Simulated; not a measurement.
## Al3GaN4 and its competing phases

Theory: DFT PBE, scalar-relativistic, plane waves, PAW. All cells share a 420 eV cutoff and Γ-centred k meshes spaced at most about 0.3 Å⁻¹ (2π included). No spin polarisation.

Formation energies are uncorrected and refer to the elements' standard structures at the same level (N₂ as a molecule).

These are static total energies at zero pressure.

The competitors are the elements and 8 reference phases of this chemical system (from databases or known types: Al2GaN3, Al3Ga, Al3GaN4, AlGa3, AlGa3N4, AlGaN2, AlN, GaN), relaxed at the same level; other known phases may be missing.

The candidate was reached from: Al and Ga ordered on zinc blende sites.

```
Al Ga N
1.0
     3.14201    0.00000    0.00000
     0.00000    3.14201    0.00000
     0.00000    0.00000    8.85999
Al Ga N
3 1 4
Direct
  0.50000 0.50000 0.25417
  0.00000 0.00000 0.50000
  0.50000 0.50000 0.74583
  0.00000 0.00000 0.00000
  0.50000 0.00000 0.13279
  0.00000 0.50000 0.37697
  0.50000 0.00000 0.62303
  0.00000 0.50000 0.86721
```

Question: Where does it stand against these competitors?

Answer: Not stable. Its formation energy is -1.117 eV/atom. The lowest competing mixture at this composition is this:

```tsv
phase	space group	source	share of atoms	ΔE_f (eV/atom)
AlN	P6_3mc (No. 186)	COD	0.7500	-1.368
GaN	P6_3mc (No. 186)	Materials Project	0.2500	-0.443
```

The mixture lies at -1.137 eV/atom, and the candidate lies 20 meV/atom above it. The candidate matches no cell in the subsets of the Crystallography Open Database and the Materials Project at hand. Such a margin is small enough for a metastable phase. Whether it is a true minimum wasn't tested by phonons.
